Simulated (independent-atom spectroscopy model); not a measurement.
**Angle-resolved photoemission from 0.49 nm HfO₂ on SiO₂**

Calculated: angle-resolved photoelectron peak ratio of a uniform film on a substrate, with effective attenuation lengths from TPP-2M inelastic mean free paths (nominal band gaps) corrected for elastic scattering by the single-scattering albedo, Dirac-Hartree-Slater cross sections, magic-angle geometry in the dipole approximation. Angles are from the surface normal. Film HfO₂ (8.75 g/cm³) on SiO₂ (2.2 g/cm³), photon energy 1253.6 eV, peaks Hf 4d5/2 (film) and Si 2s (substrate).

Attenuation lengths: 1.48 nm for the film peak in the film, 1.55 nm for the substrate peak in the film and 2.93 nm in the substrate.

The ratio is R = R∞·[1 − exp(−d/(L_f cos θ))]/exp(−d/(L_s cos θ)), with L_f and L_s the first two lengths and R∞ = 4.971 the ratio of the bulk signals, which holds the third.

```csv
emission angle (°),film/substrate ratio
0,1.92
10,1.95
20,2.06
30,2.27
40,2.63
45,2.90
50,3.26
55,3.77
```
